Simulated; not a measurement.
Simulated powder pattern, Cu Kα, λ = 1.54184 Å (kinematic, ideal powder, no thermal factors, no anomalous dispersion; the 30 strongest lines at most, above 1 %, up to 2θ = 90°):

| 2θ (°) | d (Å) | I/Imax (%) |
|---|---|---|
| 27.53 | 3.240 | 51 |
| 31.90 | 2.806 | 100 |
| 45.73 | 1.984 | 69 |
| 54.21 | 1.692 | 24 |
| 56.84 | 1.620 | 23 |
| 66.67 | 1.403 | 10 |
| 73.57 | 1.287 | 9.2 |
| 75.82 | 1.255 | 29 |
| 84.60 | 1.145 | 22 |

The pattern belongs to a structure relaxed with the unnamed program at the PBE level (PAW).

Task: Pick the material that matches.
A. AgCl, rock salt
B. CdO, rock salt
C. YN, rock salt
D. CaO, rock salt

Result: A, AgCl, rock salt

Task: Give the lattice parameters.

Result: a = 5.612 Å.

Space group Fm-3m (rock salt). The cell was relaxed with PBE under the symmetry of its start. No spin polarisation was allowed.

Potentials: the later of the program's two PAW sets.
